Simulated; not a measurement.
Ti$_{2}$Pd:
```yaml
crystal:
  lattice:
    - [-1.55121, 1.55121, 4.96485]
    - [1.55121, -1.55121, 4.96485]
    - [1.55121, 1.55121, -4.96485]
  atoms:
    - { symbol: Ti, position: [0.66409, 0.66409, 0.00000] }
    - { symbol: Ti, position: [0.33591, 0.33591, 0.00000] }
    - { symbol: Pd, position: [0.00000, 0.00000, 0.00000] }
```

Relaxed with r²SCAN. Special points in fractions of this cell's reciprocal vectors: Γ (0.000, 0.000, 0.000); X (0.000, 0.000, 0.500); P (0.250, 0.250, 0.250); N (0.000, 0.500, 0.000); M (0.500, 0.500, -0.500); S (0.274, 0.726, -0.274); S0 (-0.274, 0.274, 0.274); R (-0.049, 0.049, 0.500); G (0.500, 0.500, -0.049).

Task: List the band energies nearest the Fermi level at these points for the unnamed program at the r²SCAN level (PAW).

Result: In eV from the Fermi level; about four levels below and three above (degenerate sets whole), none deeper than 8.9 eV; points with the same levels are listed once.

| k | below | above |
|---|---|---|
| Γ | -3.37 -3.37 -2.98 -2.69 -1.65 | 0.87 1.22 1.22 |
| X | -1.51 -0.82 -0.71 -0.67 | 1.05 2.28 3.04 |
| P | -1.87 -1.33 -1.33 -0.68 | 0.22 0.22 2.35 |
| N | -3.11 -1.01 -0.63 -0.55 | 0.44 0.54 1.19 |
| M | -3.43 -3.43 -2.96 -0.94 | 0.47 0.64 0.64 |
| S | -2.85 -1.26 -0.65 -0.37 | 0.21 0.66 1.11 |
| R | -1.34 -1.06 -0.86 -0.51 | 0.98 2.20 3.01 |

Space group I4/mmm (MoSi2 or CaC2 type). The first step of the workflow began from a Materials Project structure, measured or hypothetical; the Crystallography Open Database files this formula in space group No. 139, but the cells were not matched. Whether it is the stable phase at ambient conditions was not checked. Symmetry was held in the r²SCAN relaxation; whether a distortion lowers the energy is not shown. No spin polarisation was allowed. Scalar-relativistic: spin–orbit coupling is off unless named, which matters more the heavier the elements.

Potentials: the later of the program's two PAW sets.
